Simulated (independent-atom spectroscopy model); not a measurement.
# Angle-resolved photoemission from 1.7 nm Al₂O₃ on Si

Calculated: angle-resolved photoelectron peak ratio of a uniform film on a substrate, with effective attenuation lengths from TPP-2M inelastic mean free paths (nominal band gaps) corrected for elastic scattering by the single-scattering albedo, Dirac-Hartree-Slater cross sections, magic-angle geometry in the dipole approximation. Angles are from the surface normal. Film Al₂O₃ (3.85 g/cm³) on Si (2.33 g/cm³), photon energy 5414.7 eV, peaks Al 1s (film) and Si 1s (substrate).

Attenuation lengths: 7.01 nm for the film peak in the film, 6.56 nm for the substrate peak in the film and 6.42 nm in the substrate.

The ratio is R = R∞·[1 − exp(−d/(L_f cos θ))]/exp(−d/(L_s cos θ)), with L_f and L_s the first two lengths and R∞ = 0.7545 the ratio of the bulk signals, which holds the third.

```
emission angle (°)  film/substrate ratio
                 0                 0.211
                10                 0.214
                20                 0.226
                30                 0.249
                40                 0.287
                45                 0.316
                50                 0.355
                55                 0.409
```
